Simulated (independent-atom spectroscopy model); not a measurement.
**Microprobe k-ratios of KCSN**

Material: KCSN, density 1.927 g/cm³ (from a cell in the Crystallography Open Database). k-ratios are calculated against notional pure-element standards by Monte Carlo with 8000 tracks; absorption is included, secondary fluorescence is not, and H to Be give no line. Absorption of lines under 1 keV comes from tables that are poor there, so their k-ratios are uncertain by tens of per cent; lines near an edge of the matrix are ill-defined too.

Beam 20 keV at normal incidence, take-off angle 40°.

| line | mass share (%) | k-ratio | k / mass fraction | escaping fraction | mean depth (nm) |
| --- | --- | --- | --- | --- | --- |
| K Kα | 40.2 | 0.339 | 0.84 | 0.83 | 1500 |
| C Kα | 12.4 | 0.0193 | 0.16 | 0.04 | 1700 |
| S Kα | 33.0 | 0.313 | 0.95 | 0.86 | 1500 |
| N Kα | 14.4 | 0.0103 | 0.07 | 0.03 | 1700 |

Run: 1.1 s of CPU time on 1 thread of Intel(R) Xeon(R) Processor @ 2.60GHz (shared host), peak memory 0.87 GiB. The time includes the standards where they had not yet been cached.
